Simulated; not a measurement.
The relaxed structure here is a generated cell of TaS2: the first start was made by placing the elements on the sites of a structure type, and the end was not matched to a known phase here, so it may be hypothetical. Known forms of TaS2 include space group No. 164.

One stationary structure of TaS₂. Space group C2/c (No. 15). The numbers are results of PBE (plane waves to 420 eV, PAW, scalar-relativistic), not measurements.

Space group C2/c (No. 15); a = 7.9985 Å, b = 4.5783 Å, c = 5.9581 Å, α = γ = 90.00°, β = 113.80°

| atom | site | symmetry | x | y | z |
|---|---|---|---|---|---|
| S | 8f | 1 | 0.1493 | 0.2111 | 0.1958 |
| Ta | 4e | 2 | 0.0000 | 0.6852 | 0.2500 |
(The calculation used a cell of 6 atoms; values per cell refer to that cell.)

For TaS2, the volume per atom comes out as 16.64 Å³, the band gap comes out as zero (metallic) and the density of states at the Fermi level comes out as about 0.52 states/eV/atom (0.05 eV Fermi–Dirac broadening, 12×12×9 k-mesh). The shortest distances is S–Ta 2.48 Å; S–S 2.71 Å; Ta–Ta 3.43 Å and the k-mesh is 12×12×9.

Band energies at high-symmetry points (eV from the Fermi level; labels of this space group; no spin-orbit coupling), from −5 eV up to 1.8 eV:

```json
[
 {"point": "Γ", "energies": "-4.67 -3.82 -3.07 -2.94 -2.04 -0.83 -0.77 -0.51 -0.21 0.74 1.49"},
 {"point": "C", "energies": "-4.25 -3.71 -3.48 -3.32 -2.68 -2.50 -1.19 0.23 0.26 0.70 0.81 1.45"},
 {"point": "C2", "energies": "-4.25 -3.71 -3.48 -3.32 -2.68 -2.50 -1.19 0.23 0.26 0.70 0.81 1.45"},
 {"point": "Y2", "energies": "-4.31 -4.25 -3.91 -3.88 -3.52 -2.80 -1.10 -0.93 -0.33 0.55 0.77 0.84"},
 {"point": "M2", "energies": "-3.52 -3.52 -2.57 -2.57 -1.05 -1.05 -0.01 -0.01 1.15 1.15"},
 {"point": "D", "energies": "-4.03 -4.03 -3.19 -3.19 -2.65 -2.65 -0.92 -0.92 0.31 0.31 1.53 1.53"},
 {"point": "D2", "energies": "-4.03 -4.03 -3.19 -3.19 -2.65 -2.65 -0.92 -0.92 0.31 0.31 1.53 1.53"},
 {"point": "A", "energies": "-4.98 -4.98 -3.13 -3.13 -2.45 -2.45 -2.14 -2.14 0.21 0.21 1.63 1.63"}
]
```

The run was done without spin polarisation, so magnetic order was not tested.

The run could not lose the symmetry of its start, so the end can be a saddle point.

It was reached from a disturbed copy of a Fddd (No. 70) cell, against which it lies -0.29 eV/atom.
